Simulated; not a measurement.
ZrCd (space group P4/nmm)

```
ZrCd
1.0
    3.14484     0.00000     0.00000
    0.00000     3.14484     0.00000
    0.00000     0.00000     8.82742
Zr Cd
2 2
Direct
  0.00000   0.50000   0.87094
  0.50000   0.00000   0.12906
  0.00000   0.50000   0.38329
  0.50000   0.00000   0.61671
```

The relaxed cell is deformed in two ways at once: its volume V is scaled, and at that volume it is stretched along z (the c axis of the conventional cell) so that c/a changes. Fractional atomic positions are held.

These are r2SCAN (plane waves to 500 eV, PAW, scalar-relativistic) values and carry that method's errors. k mesh 15×15×6 (Γ-centred), Fermi-Dirac smearing 0.05 eV. Stress and pressure are positive under compression. As the atoms are clamped, bonds stretch with the cell, which overstates energies and stresses. With partly filled bands, the response to shear is sensitive to the k mesh, so small differences along c/a are uncertain. This structure of ZrCd comes from the Materials Project and wasn't matched to a measured cell, so whether it has been observed is unchecked. ZrCd is run without spin polarisation. ZrCd was relaxed with its symmetry unable to fall. The last digit holds for this mesh only.

Changes of σxx (GPa) from the point V/V₀ = 1.000, (c/a)/(c/a)₀ = 1.000 when one coordinate moves alone (two changes are said to add if the coupling is within 5 % of the smaller one, nearly so within 20 %):

```csv
point,change
"V/V₀ = 1.000, (c/a)/(c/a)₀ = 0.880",-0.19
"V/V₀ = 1.000, (c/a)/(c/a)₀ = 0.920",-0.41
"V/V₀ = 1.000, (c/a)/(c/a)₀ = 0.960",-0.24
"V/V₀ = 0.960, (c/a)/(c/a)₀ = 1.000",3.80
"V/V₀ = 0.973, (c/a)/(c/a)₀ = 1.000",2.45
"V/V₀ = 0.987, (c/a)/(c/a)₀ = 1.000",1.18
"V/V₀ = 1.013, (c/a)/(c/a)₀ = 1.000",-1.11
"V/V₀ = 1.027, (c/a)/(c/a)₀ = 1.000",-2.14
"V/V₀ = 1.040, (c/a)/(c/a)₀ = 1.000",-3.11
"V/V₀ = 1.000, (c/a)/(c/a)₀ = 1.040",0.20
"V/V₀ = 1.000, (c/a)/(c/a)₀ = 1.080",0.49
"V/V₀ = 1.000, (c/a)/(c/a)₀ = 1.120",1.08
```

Problem. Do the two effects add at V/V₀ = 0.960, (c/a)/(c/a)₀ = 1.120? Give the computed change.

Solution. The sum of the single changes is 3.80 + (1.08) = 4.88; the calculation gives 4.95, so the coupling contributes 0.07 (under 20 % of the smaller single change, nearly additive).

(A scan under strain: stresses follow from slopes of the energy per volume, elastic moduli from its curvatures.)
